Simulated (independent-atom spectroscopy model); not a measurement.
**Electron backscattering and penetration of Rb₂InAgF₆**

Material: Rb₂InAgF₆, density 4.464 g/cm³ (from a DFT-relaxed cell). Monte Carlo simulation with 6000 electron tracks, free-atom Dirac elastic cross sections and the Joy-Luo stopping power; no straggling, secondaries or channelling.

Input settings:

```yaml
task: "sem"
elements: ["Rb", "In", "Ag", "F"]
counts: [2, 1, 1, 6]
density: 4.464   # g/cm^3
beam_energy: [3, 15, 25]   # keV
tilt: 45   # deg
```

Beam tilt 45° from the normal.

```csv
beam (keV),backscatter coefficient,mean exit energy / beam energy,depth holding 99 % of tracks (nm),median deposition depth (nm),radius holding 90 % of exits (nm)
3,0.39,0.72,98,27,56
15,0.42,0.74,1200,340,720
25,0.43,0.75,2800,810,1800
```

Run: 1.1 s of CPU time on 1 thread of Intel(R) Xeon(R) Processor @ 2.60GHz (shared host), peak memory 0.87 GiB.
